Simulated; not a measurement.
SrZrO3 (cubic perovskite), relaxed with HSE06 (plane waves, PAW): a = b = c = 4.1368 Å, α = β = γ = 90.00°.

```
Property              Value
--------------------  -----
gap (eV)               4.89
B₀ by P(V) fit (GPa)    168
```

Problem. The same phase is relaxed and computed with LDA in the same code. What are the cell and these values now?

Solution. a = b = c = 4.096 Å, α = β = γ = 90.00°.

gap (eV): 3.32
B₀ by P(V) fit (GPa): 177

Standing as an ambient phase not checked: SrZrO3, cubic perovskite. Unstable at this level: SrZrO3, cubic perovskite with LDA. All cells were relaxed under the symmetry of their starts (and spin orders); stability against distortions was not tested throughout. Rows with no word on spin ran without spin polarisation. Scalar-relativistic: spin–orbit coupling is off unless named, which matters more the heavier the elements.

Potentials: the later of the program's two PAW sets.

The program is a plane-wave DFT code.
